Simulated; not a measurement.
BaTiO3:
```yaml
crystal:
  lattice:
    - [3.97694, 0.00000, 0.00000]
    - [0.00000, 3.97694, 0.00000]
    - [0.00000, 0.00000, 3.97694]
  atoms:
    - { symbol: Ba, position: [0.50000, 0.50000, 0.50000] }
    - { symbol: Ti, position: [0.00000, 0.00000, 0.00000] }
    - { symbol: O, position: [0.50000, 0.00000, 0.00000] }
    - { symbol: O, position: [0.00000, 0.50000, 0.00000] }
    - { symbol: O, position: [0.00000, 0.00000, 0.50000] }
```

Relaxed with HSE06. Special points in fractions of this cell's reciprocal vectors: Γ (0.000, 0.000, 0.000); X (0.000, 0.500, 0.000); M (0.500, 0.500, 0.000); R (0.500, 0.500, 0.500).

Q: List the band energies nearest the valence-band maximum at these points for HSE06 (plane waves, PAW).

A: In eV from the valence-band maximum; about four levels below and three above (degenerate sets whole), none deeper than 8.9 eV; points with the same levels are listed once.

| k | below | above |
|---|---|---|
| Γ | -1.22 -1.22 -1.22 -0.06 -0.06 -0.06 | 3.26 3.26 3.26 |
| X | -1.93 -1.93 -0.72 -0.72 | 3.41 5.22 5.22 |
| M | -1.89 -0.87 -0.87 -0.05 | 5.25 5.25 5.78 |
| R | -2.45 -2.45 -2.45 0.00 0.00 0.00 | 6.05 6.05 6.05 |

Space group Pm-3m (cubic perovskite). This is a known high-temperature phase of the composition, computed here at zero pressure and temperature. Symmetry was held in the HSE06 relaxation; its stability against distortions is not shown here. The run is not spin-polarised. The hybrid was solved on a coarse mesh, the path and, where they were found, the r²SCAN edge points; its band edges are the extreme levels among these. Spin–orbit coupling is left out wherever it is not named.

Potentials: the earlier of the program's two PAW sets. The files were generated under PBE; for other functionals the program regenerates the frozen cores, and for LDA and PBEsol the local potential too.
